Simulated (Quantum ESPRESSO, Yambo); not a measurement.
**G0W0 results for GaAl3N4**

GaAl3N4 is taken in the monoclinic space group Pm (No. 6), Pearson symbol mP8. Cell: a = 5.0435 Å, b = 3.1301 Å, c = 5.4179 Å, α = γ = 90.00°, β = 90.04°. N1 on 1a is coordinated by 3 Al at 1.895 Å and 1 Ga at 1.959 Å (tetrahedral). N2 on 1b is surrounded by 4 Al at 1.901–1.905 Å (tetrahedral). N3 on 1b sees 2 Al at 1.881–1.896 Å and 2 Ga at 1.934 Å (tetrahedral). N4 on 1a is coordinated by 3 Al at 1.890–1.906 Å and 1 Ga at 1.945 Å (tetrahedral). Al1 on 1b has 4 N at 1.881–1.905 Å (tetrahedral). Al2 on 1b is surrounded by 4 N at 1.895–1.901 Å (tetrahedral). Al3 on 1a has 4 N at 1.896–1.906 Å (tetrahedral). Ga on 1a is coordinated by 4 N at 1.934–1.959 Å (tetrahedral). (Neighbours: up to the widest gap in distance over summed covalent radii, below 1.35, at either atom; cation-cation contacts left out.)

Cell and atoms were relaxed with PBEsol from Materials Project entry mp-1228436, within its symmetry.

Starting point: PBE (stringent potentials; Quantum ESPRESSO, PseudoDojo norm-conserving, 114 Ry, without SOC). G0W0 in Yambo: 2×4×2 Γ-centred k mesh, bands 5 to 378 and a 15 Ry block in the screening, 378 bands in G with the Bruneval-Gonze terminator, plasmon pole fitted at 27.2 eV.

```
Property                                          Value
----------------------------------------------  -------
PBE gap along the band path                     3.57 eV
PBE gap between the mesh's edge points (Γ → Γ)  3.57 eV
G0W0 gap between the same points                4.91 eV
```

```
k point          band  E PBE (eV)  E QP (eV)  shift (eV)     Z
---------------  ----  ----------  ---------  ----------  ----
Γ                  VB        0.00      -0.81       -0.81  0.79
Γ                  CB        3.57       4.11        0.54  0.82
(0, -0.5, -0.5)    VB       -0.63      -1.53       -0.90  0.79
(0, -0.5, -0.5)    CB        5.32       5.83        0.51  0.84
(-0.5, 0, -0.5)    VB       -0.73      -1.61       -0.88  0.79
(-0.5, 0, -0.5)    CB        5.96       6.63        0.66  0.82
(-0.5, -0.5, 0)    VB       -0.88      -1.77       -0.89  0.79
(-0.5, -0.5, 0)    CB        6.23       6.88        0.64  0.82
```

Energies count from the PBE valence-band maximum.

Nearest settings tried, and what they do to the gap: 201 bands in G: +11 meV; 201 bands in W, 201 bands in G: -2 meV; 9 Ry block (275 vectors against 573): -68 meV. Not varied: mesh. So the settings aren't converged at that level.

Spin-orbit splittings are left out.

The structure is a Materials Project entry; no match was found in the copy of COD used, and its stability was not checked.
